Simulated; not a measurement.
The relaxed structure here is a generated cell of Cd: the first start was made by placing the elements on the sites of a structure type, and the end was not matched to a known phase here, so it may be hypothetical. Known forms of Cd include space group No. 194.

One stationary structure of Cd. Space group Pm-3n (No. 223). Method: r2SCAN (plane waves to 500 eV, PAW, scalar-relativistic).

Space group Pm-3n (No. 223); a = b = c = 5.6039 Å, α = β = γ = 90.00°

```json
[
 {"atom": "Cd", "site": "6c", "symmetry": "-4m.2", "x": "0.0000", "y": "0.5000", "z": "0.2500"},
 {"atom": "Cd", "site": "2a", "symmetry": "m-3.", "x": "0.0000", "y": "0.0000", "z": "0.0000"}
]
```

```json
{
 "volume_per_atom": "22.00 Å³",
 "density": "8.49 g/cm³",
 "band_gap": "no gap (metallic)",
 "Density of states at the Fermi level": "about 0.34 states/eV/atom (0.05 eV Fermi–Dirac broadening, 9×9×9 k-mesh)",
 "shortest_distances": "Cd–Cd 2.80 Å",
 "k-mesh": "9×9×9"
}
```

Band energies at high-symmetry points (eV from the Fermi level; labels of this space group; no spin-orbit coupling), from −5 eV up to 4.5 eV:

```csv
point,energies
Γ,-3.07 -2.99 -2.99 -2.97 -2.97 -2.97 1.50 1.50 2.33 2.33 2.33 2.35 2.87 2.87 2.87 3.50 3.50 3.50
X,-2.17 -2.17 -1.66 -1.66 -1.57 -1.57 -0.99 -0.99 3.15 3.15 3.71 3.71 4.07 4.07 4.40 4.40
M,-1.29 -0.99 -0.33 -0.33 -0.01 -0.01 0.70 0.95
R,-4.61 -4.61 -4.61 -4.61 -4.61 -4.61 -4.48 -4.48
```

No spin polarisation in the result.

The run could not lose the symmetry of its start, so the end can be a saddle point.

All atoms sit on sites fixed by symmetry, so only the cell could relax.
